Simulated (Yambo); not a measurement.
Yambo run on MoSe2 (space group R3m, No. 160). The wavefunctions come from this Quantum ESPRESSO step (PBE, PseudoDojo stringent norm-conserving files, scalar-relativistic):

```
&CONTROL
  calculation = 'nscf'
  pseudo_dir = './pseudo'
  outdir = './out'
/
&SYSTEM
  ibrav = 0
  nat = 3
  ntyp = 2
  ecutwfc = 104.0
  ecutrho = 416.0
  occupations = 'fixed'
  force_symmorphic = .true.
  nbnd = 232
/
&ELECTRONS
  conv_thr = 3.0000000000000004e-09
  diago_full_acc = .true.
  diago_thr_init = 1e-08
/
ATOMIC_SPECIES
Se 78.9710 Se.upf
Mo 95.9500 Mo.upf
CELL_PARAMETERS angstrom
  1.642017841940   0.948019443058   6.323687201000
 -1.642017841940   0.948019443058   6.323687201000
  0.000000000000  -1.896038886116   6.323687201000
ATOMIC_POSITIONS crystal
Se   0.578474343800   0.578474343800   0.578474343800
Se   0.754676391900   0.754676391900   0.754676391900
Mo   0.333179264300   0.333179264300   0.333179264300
K_POINTS automatic
4 4 4 0 0 0
```

Yambo input:

```
rim_cut
gw0
dyson
el_el_corr
HF_and_locXC
ppa
em1d
RandQpts= 1000000
RandGvec= 1 Ry
EXXRLvcs= 104 Ry
VXCRLvcs= 416 Ry
Chimod= "HARTREE"
% BndsRnXp
 20 | 231 |
%
NGsBlkXp= 12 Ry
% LongDrXp
 1.0 | 1.0 | 1.0 |
%
PPAPntXp= 27.2114 eV
% GbndRnge
 1 | 231 |
%
GTermKind= "BG"
DysSolver= "n"
ExtendOut
% QPkrange
 1 | 1 | 31 | 32 |
 6 | 6 | 31 | 32 |
 7 | 7 | 31 | 32 |
 13 | 13 | 31 | 32 |
%
```

k points by index: 1 = Γ, 6 = (0, 0.25, -0.25), 7 = F, 13 = Z.

The o-*.qp file then holds:

```
#    K-point    Band    Eo [eV]    E [eV]    E-Eo [eV]    Vxc [eV]    Vnlxc [eV]    Sc|Eo [eV]    Sc|E [eV]    dSc/dw|Eo [eV]    Re(Z)    Im(Z)
#
    1    31    -0.660163    -1.053286    -0.393123    -15.02062    -16.88555    1.370898    1.471810    -6.983755    0.795766    -0.001230
    1    32    2.334200    2.653087    0.318887    -16.36645    -12.09959    -3.861553    -3.947972    -7.372289    0.786825    -0.001300
    6    31    -0.825965    -0.977110    -0.151144    -16.29803    -17.10919    0.616734    0.660012    -7.789025    0.777457    -0.001362
    6    32    1.028536    1.295397    0.266861    -16.32660    -12.32563    -3.658628    -3.734113    -7.694770    0.779556    -0.001364
    7    31    -1.117620    -1.435963    -0.318343    -14.71902    -16.09018    0.966464    1.052818    -7.379918    0.786652    -0.001331
    7    32    1.477649    1.919609    0.441961    -18.48032    -13.62821    -4.275280    -4.410145    -8.301686    0.766233    -0.001436
    13    31    0.000000    -0.095617    -0.095617    -17.03334    -17.47596    0.319608    0.347011    -7.795296    0.777317    -0.001360
    13    32    2.501501    2.818498    0.316997    -16.44195    -12.13528    -3.902590    -3.989674    -7.473044    0.784539    -0.001395
```
(The two width columns are left out.) Convergence of these settings isn't established.

Spin-orbit coupling is not included.

Geometry relaxed with PBE+D3(BJ).

This is not the ordinary phase of the substance; no match was found in the copy of COD used, and its stability was not checked.
